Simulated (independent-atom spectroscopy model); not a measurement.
## Microprobe k-ratios of BaTi₂As₂O

Material: BaTi₂As₂O, density 5.442 g/cm³ (from a DFT-relaxed cell). k-ratios are calculated against notional pure-element standards by Monte Carlo with 8000 tracks; absorption is included, secondary fluorescence is not, and H to Be give no line. Absorption of lines under 1 keV comes from tables that are poor there, so their k-ratios are uncertain by tens of per cent; lines near an edge of the matrix are ill-defined too.

Beam 20 keV at normal incidence, take-off angle 40°.

```
 line  mass share (%)  k-ratio  k / mass fraction  escaping fraction  mean depth (nm)
Ba Lα            34.4    0.316               0.92               0.90              470
Ti Kα            24.0    0.243               1.01               0.90              470
As Lα            37.6    0.193               0.51               0.31              550
 O Kα             4.0   0.0102               0.25               0.10              570
```

Run: 0.82 s of CPU time on 1 thread of Intel(R) Xeon(R) Processor @ 2.60GHz (shared host), peak memory 0.87 GiB. The time includes the standards where they had not yet been cached.
